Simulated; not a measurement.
## What a trial cell of WSeS relaxes into

Theory: DFT PBE, scalar-relativistic, plane waves, PAW. Cutoff 420 eV, Gaussian smearing, Γ-centred meshes. Cell and atoms relax first on a coarse mesh, the cell is then made exact in the group found at 0.06 to 0.08 Å, and last on a converged mesh; the steps can't lower the symmetry of their start. No spin polarisation.

This trial cell of WSeS was written down by chemical analogy (R3m, No. 160). Its size is a guess.

Space group R3m:H (No. 160). a = 3.220 Å, b = 3.220 Å, c = 20.700 Å, α = 90.00°, β = 90.00°, γ = 120.00°
```
atom  site  symmetry       x       y       z
   W    3a        3m  0.0000  0.0000  0.0000
  Se    3a        3m  0.3333  0.6667  0.2517
   S    3a        3m  0.6667  0.3333  0.0753
```

The zero of energy is the elements' standard structures at the same level; no fitted shifts are applied.

Question: Describe the relaxed structure.

Answer: The symmetry stays R3m (No. 160). The volume per atom grows by 9.4 %, from 20.7 to 22.6 Å³. The shortest distance stays 2.43 Å (W–S). Conventional cell: a = 3.253 Å, c = 22.190 Å. W has 3 S at 2.43 Å and 3 Se at 2.54 Å; Se has 3 W at 2.54 Å; S is surrounded by 3 W at 2.43 Å.

```yaml
crystal:
  lattice:
    - [1.62659, 0.93911, 7.39655]
    - [-1.62659, 0.93911, 7.39655]
    - [0.00000, -1.87822, 7.39655]
  atoms:
    - { symbol: W, position: [0.00056, 0.00056, 0.00056] }
    - { symbol: Se, position: [0.59000, 0.59000, 0.59000] }
    - { symbol: S, position: [0.73644, 0.73644, 0.73644] }
```

Question: How does it come out in energy, and is it a metal?

Answer: The formation energy is −0.689 eV/atom. The gap on the 12×12×12 mesh of the 3-atom cell is 1.50 eV.

Whether it is stable depends on the other phases of the system, which aren't compared here.

The last run used Gaussian smearing of 0.02 eV. No dispersion correction is applied, so the spacing and binding between layers, chains or molecules are poorly described. Spin–orbit coupling, which can matter for W, is left out. Kohn–Sham gaps at this level usually fall short of measured ones. The reference forms of S and Se are held partly by dispersion forces, which this level lacks. A later test with randomly moved atoms came back to the same energy, though modes that don't fit the test's cell weren't probed.

Time and hardware: of two of the runs behind this (PBE cell relaxation; inputs of 3 atoms), the shorter took 12 s of wall time and the longer 4 min, on one thread of Arm Neoverse V2. Launch command: `dft run input.yaml --threads 1 --pin off --max-ram 2560MiB --backend cpu --events-out ev --progress --plain --runs-dir out`. The hosts were shared, so the times are rough. The program was a development build.
